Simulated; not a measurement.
Phonons of hypothetical MoSi$_{2}$ (space group Fddd) at Γ, L = (0.5, 0.0, 0.0), Z = (0.5, 0.5, 0.0), Y = (0.5, 0.0, 0.5).

hypothetical MoSi2 (space group Fddd)

```xyz
6
Lattice="0.0000 3.9792 4.3633 2.2856 0.0000 4.3633 2.2856 3.9792 0.0000" Properties=species:S:1:pos:R:3 pbc="T T T"
Si     2.2856     5.2852     4.3633
Si     2.2856     2.6733     4.3633
Si     3.4284     4.6629     6.5450
Si     3.4284     7.2748     6.5450
Mo     0.0000     0.0000     0.0000
Mo     1.1428     1.9896     2.1817
```

Level of theory: PBEsol (plane waves to 420 eV, PAW, scalar-relativistic). Harmonic phonons by density-functional perturbation theory on a 14×14×14 k mesh, in cm⁻¹ and rounded to 5; i marks imaginary ones, q is in fractions of the reciprocal vectors of the cell shown, and the three acoustic modes at Γ are left out. MoSi2 is run without spin polarisation. MoSi2 was placed on the given prototype; in this space group it isn't among the measured cells at hand, so it is a hypothetical phase, unless it forms under other conditions; the measured ambient cells at hand have space group No. 139. MoSi2 was relaxed with its symmetry unable to fall.

```json
[
 {"q": "Γ", "wavenumbers (cm⁻¹)": "175, 220, 230, 245, 255, 260, 275, 295, 335, 340, 350, 380, 380, 385, 425"},
 {"q": "L = (0.5, 0.0, 0.0)", "wavenumbers (cm⁻¹)": "155, 185, 190, 200, 215, 235, 240, 250, 265, 270, 290, 325, 355, 360, 370, 375, 415, 430"},
 {"q": "Z = (0.5, 0.5, 0.0)", "wavenumbers (cm⁻¹)": "145 (×2), 165 (×2), 225 (×2), 245 (×2), 285 (×2), 315 (×2), 335 (×2), 385 (×2), 425 (×2)"},
 {"q": "Y = (0.5, 0.0, 0.5)", "wavenumbers (cm⁻¹)": "165 (×2), 185 (×2), 205 (×2), 210 (×2), 250 (×2), 315 (×2), 370 (×2), 380 (×2), 410 (×2)"}
]
```

The structure shows no imaginary mode at these points (lowest 145 cm⁻¹ at Z = (0.5, 0.5, 0.0)); other wave vectors were not tested.

Highest mode: 430 cm⁻¹ at L = (0.5, 0.0, 0.0).
